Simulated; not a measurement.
FGe:
```yaml
crystal:
  lattice:
    - [4.28452, 0.00000, 0.00000]
    - [-2.14226, 3.71050, 0.00000]
    - [0.00000, 0.00000, 35.00000]
  atoms:
    - { symbol: Ge, position: [0.33333, 0.66667, 0.49164] }
    - { symbol: Ge, position: [0.66667, 0.33333, 0.50836] }
    - { symbol: F, position: [0.33333, 0.66667, 0.44103] }
    - { symbol: F, position: [0.66667, 0.33333, 0.55897] }
```
Free-standing layer in the xy plane with vacuum along z and no interaction between images.

Relaxed with PBE. Special points in fractions of this cell's reciprocal vectors: Γ (0.000, 0.000, 0.000); M (0.500, 0.000, 0.000); K (0.333, 0.333, 0.000).

**Question.** List the band energies nearest the Fermi level at these points for plane-wave PAW PBE with spin–orbit coupling.

**Answer.** In eV from the Fermi level; about four levels below and three above (degenerate sets whole), none deeper than 8.9 eV; points with the same levels are listed once.

```json
[
 {"k": "Γ", "below": "-0.22 -0.22 -0.09 -0.09", "above": "0.08 0.08 2.03 2.03"},
 {"k": "M", "below": "-3.31 -3.31 -1.02 -1.02", "above": "1.52 1.52 3.74 3.74"},
 {"k": "K", "below": "-3.47 -3.47 -1.97 -1.97", "above": "4.51 4.51 4.52 4.52"}
]
```

Space group P-3m1 (capped honeycomb (chair)-type). The layer was typed in or built on a layer type; whether it exists free-standing was not checked. Symmetry was held in the PBE relaxation; its stability against distortions is not shown here. On the 12×12 k-mesh the bands do not overlap: a gap of 0.17 eV is left at this level.

Potentials: the later of the program's two PAW sets.
